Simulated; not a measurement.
**From formation energies to a reaction energy: KCu3C**

Theory: DFT PBE, scalar-relativistic, plane waves, PAW. Settings: cutoff 420 eV, Γ-centred meshes spaced at most about 0.3 Å⁻¹, and about 0.25 Å⁻¹ or finer for metals (2π included), Gaussian smearing. No spin polarisation.

The zero of energy is the elements' standard structures at the same level; no fitted shifts are applied.

Temperature and zero-point effects are left out. The reference form of C is held partly by dispersion forces, which this level lacks.

A trial structure of KCu3C (reached from: BaFeO3 type (Pm-3m); relaxed: space group Pm-3m (No. 221), a = 4.159 Å) has a formation energy of 0.567 eV/atom. At its composition the lowest mixture among the elements and 2 reference phases computed alike (known compounds that weren't computed, and may change it: KC10, KCuC2) consists of these:

```tsv
phase	source	ΔE_f (eV/atom)
K (solid)	element	-0.001
Cu (solid)	element	0.000
KC8 (Fddd)	Materials Project	-0.032
```

The lowest database cell of K (-0.001) lies slightly below the reference, hence the non-zero entry.

Problem. Write the balanced decomposition and find its energy per atom, per formula unit and per mole of formula units.

Solution. Balancing K, Cu and C gives 8 KCu3C → 7 K + 24 Cu + KC8. The left side holds 40 atoms, and the products take 7/40 (K), 24/40 (Cu) and 9/40 (KC8) of them. The mixture therefore lies at 7/40 × (-0.001) + 24/40 × (0.000) + 9/40 × (-0.032) = -0.007 eV/atom. The reaction energy is -0.007 − (0.567) = -0.574 eV/atom. Times 5 atoms that is -2.870 eV per KCu3C, and times 96.485 it is -277 kJ per mole of KCu3C. Decomposition is downhill, so the trial structure is unstable against this mixture.
